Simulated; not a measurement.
MgO in space group Pm-3n (No. 223; Mg on 6c, O on 6d) under volume change, r²SCAN (plane waves, PAW), scaled uniformly.

```csv
V (Å³/atom),E − E(relaxed) (meV/atom),P (GPa),gap on the k-mesh (eV)
13.142,43.6,11.61,3.59
13.575,18.4,7.14,3.53
14.008,4.4,3.31,3.46
14.442,0.0,0.01,3.40
14.875,3.9,-2.83,3.33
15.308,14.9,-5.27,3.26
15.741,32.1,-7.38,3.20
```

Question: What does a third-order Birch–Murnaghan fit give for V₀, B₀ and B′?

Answer: V₀ = 14.44 Å³/atom, B₀ = 102 GPa, B′ = 4.0.

Question: How does the gap respond to pressure near equilibrium?

Answer: dE_g/d ln V ≈ -2.2 eV, so dE_g/dP = −(dE_g/d ln V)/B₀ ≈ 21 meV/GPa (for the gap sampled on this mesh).

The workflow started from a Materials Project entry (that database holds measured and hypothetical structures alike); the Crystallography Open Database copy checked does not list it. It is not the phase usual at ambient conditions (space group No. 225). Symmetry was held in the r²SCAN relaxation; of distortions, only those at the zone centre were tested.

Potentials: the later of the program's two PAW sets.
